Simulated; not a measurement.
CdWO₄:
```cif
data_Cd2O8W2
_chemical_formula_sum 'Cd2 W2 O8'
_space_group_name_H-M_alt 'P 1'
_space_group_IT_number 1
_cell_length_a 5.03552
_cell_length_b 5.89611
_cell_length_c 5.06898
_cell_angle_alpha 90.000
_cell_angle_beta 91.222
_cell_angle_gamma 90.000
loop_
_space_group_symop_operation_xyz
  'x, y, z'
loop_
_atom_site_label
_atom_site_type_symbol
_atom_site_fract_x
_atom_site_fract_y
_atom_site_fract_z
_atom_site_occupancy
Cd1 Cd 0.50000 0.69259 0.75000 1
Cd2 Cd 0.50000 0.30741 0.25000 1
W1 W 0.00000 0.17818 0.75000 1
W2 W 0.00000 0.82182 0.25000 1
O1 O 0.79844 0.09592 0.05017 1
O2 O 0.20156 0.90408 0.94983 1
O3 O 0.20156 0.09592 0.44983 1
O4 O 0.79844 0.90408 0.55017 1
O5 O 0.75824 0.36957 0.61507 1
O6 O 0.24176 0.63043 0.38493 1
O7 O 0.24176 0.36957 0.88493 1
O8 O 0.75824 0.63043 0.11507 1
```

Relaxed with r²SCAN.

Problem. Which orbitals make up the states near the band edges in r²SCAN in a plane-wave PAW code?

Solution. Top 1 eV of the valence band: O 2p 92 %. Bottom 1 eV of the conduction band: W 5d 62 %, O 2p 25 %, Cd 5s 7 %. Projections are on Löwdin-orthogonalised atomic valence shells; empty p or d shells of many metals are not among them.

Problem. Tabulate the density of states.

Solution. States/eV per cell of 12 atoms, in 0.25 eV bins, energy from the valence-band maximum.

| E (eV) | total | O 2p | Cd 4d | W 5d |
|---|---|---|---|---|
| -6.97 | 0.00 | 0.00 | 0.00 | 0.00 |
| -6.72 | 11.66 | 2.74 | 8.12 | 0.66 |
| -6.47 | 24.42 | 4.69 | 18.32 | 1.16 |
| -6.22 | 20.78 | 2.84 | 17.04 | 0.64 |
| -5.97 | 23.11 | 1.86 | 20.67 | 0.41 |
| -5.72 | 0.04 | 0.00 | 0.03 | 0.00 |
| -5.47 | 4.50 | 2.14 | 1.12 | 0.89 |
| -5.22 | 6.68 | 3.45 | 1.31 | 1.43 |
| -4.97 | 7.87 | 4.23 | 1.42 | 1.70 |
| -4.72 | 8.41 | 4.73 | 1.29 | 1.88 |
| -4.47 | 6.45 | 3.81 | 0.84 | 1.36 |
| -4.22 | 8.45 | 5.19 | 0.97 | 1.69 |
| -3.97 | 8.43 | 5.37 | 0.82 | 1.67 |
| -3.72 | 5.93 | 3.80 | 0.57 | 1.20 |
| -3.47 | 8.12 | 5.38 | 0.69 | 1.49 |
| -3.22 | 8.09 | 5.44 | 0.71 | 1.44 |
| -2.97 | 9.13 | 6.53 | 0.61 | 1.44 |
| -2.72 | 9.53 | 6.89 | 0.58 | 1.47 |
| -2.47 | 6.88 | 5.12 | 0.44 | 0.90 |
| -2.22 | 9.39 | 7.59 | 0.45 | 0.83 |
| -1.97 | 7.90 | 6.72 | 0.31 | 0.50 |
| -1.72 | 10.23 | 8.94 | 0.41 | 0.42 |
| -1.47 | 9.36 | 8.33 | 0.35 | 0.32 |
| -1.22 | 10.68 | 9.67 | 0.35 | 0.30 |
| -0.97 | 12.41 | 11.44 | 0.41 | 0.22 |
| -0.72 | 13.41 | 12.42 | 0.47 | 0.20 |
| -0.47 | 10.88 | 10.11 | 0.43 | 0.11 |
| -0.22 | 7.99 | 7.28 | 0.49 | 0.05 |
| 0.03 | 1.29 | 1.16 | 0.10 | 0.01 |
| 0.28 | 0.00 | 0.00 | 0.00 | 0.00 |
| 0.53 | 0.00 | 0.00 | 0.00 | 0.00 |
| 0.78 | 0.00 | 0.00 | 0.00 | 0.00 |
| 1.03 | 0.00 | 0.00 | 0.00 | 0.00 |
| 1.28 | 0.00 | 0.00 | 0.00 | 0.00 |
| 1.53 | 0.00 | 0.00 | 0.00 | 0.00 |
| 1.78 | 0.00 | 0.00 | 0.00 | 0.00 |
| 2.03 | 0.00 | 0.00 | 0.00 | 0.00 |
| 2.28 | 0.00 | 0.00 | 0.00 | 0.00 |
| 2.53 | 0.00 | 0.00 | 0.00 | 0.00 |
| 2.78 | 0.00 | 0.00 | 0.00 | 0.00 |
| 3.03 | 0.00 | 0.00 | 0.00 | 0.00 |
| 3.28 | 0.00 | 0.00 | 0.00 | 0.00 |
| 3.53 | 1.79 | 0.31 | 0.00 | 1.17 |
| 3.78 | 5.74 | 1.26 | 0.01 | 3.67 |
| 4.03 | 4.61 | 1.15 | 0.01 | 2.71 |
| 4.28 | 9.28 | 2.67 | 0.02 | 5.64 |
| 4.53 | 10.11 | 3.18 | 0.03 | 5.95 |
| 4.78 | 6.76 | 2.20 | 0.02 | 3.84 |
| 5.03 | 6.29 | 2.13 | 0.02 | 3.46 |
| 5.28 | 3.34 | 1.19 | 0.01 | 1.87 |
| 5.53 | 0.30 | 0.08 | 0.00 | 0.11 |
| 5.78 | 0.76 | 0.15 | 0.00 | 0.16 |
| 6.03 | 1.94 | 0.39 | 0.00 | 0.44 |
| 6.28 | 1.96 | 0.40 | 0.00 | 0.43 |
| 6.53 | 2.17 | 0.45 | 0.00 | 0.56 |
| 6.78 | 1.65 | 0.35 | 0.00 | 0.48 |
| 7.03 | 2.62 | 0.56 | 0.00 | 0.76 |
| 7.28 | 3.55 | 0.79 | 0.00 | 1.03 |
| 7.53 | 2.13 | 0.45 | 0.00 | 0.86 |
| 7.78 | 4.15 | 0.85 | 0.00 | 1.82 |
| 8.03 | 3.26 | 0.73 | 0.00 | 1.38 |
| 8.28 | 3.01 | 0.69 | 0.00 | 1.08 |

Space group P2/c. The first step of the workflow began from a Materials Project structure, measured or hypothetical; the Crystallography Open Database files this formula in space group No. 13, but the cells were not matched. Whether it is the stable phase at ambient conditions was not checked. The cell was relaxed with r²SCAN under the symmetry of its start; whether a distortion lowers the energy is not shown. The run is not spin-polarised. No Hubbard U is applied. Spin–orbit coupling is left out wherever it is not named.

Potentials: the later of the program's two PAW sets.
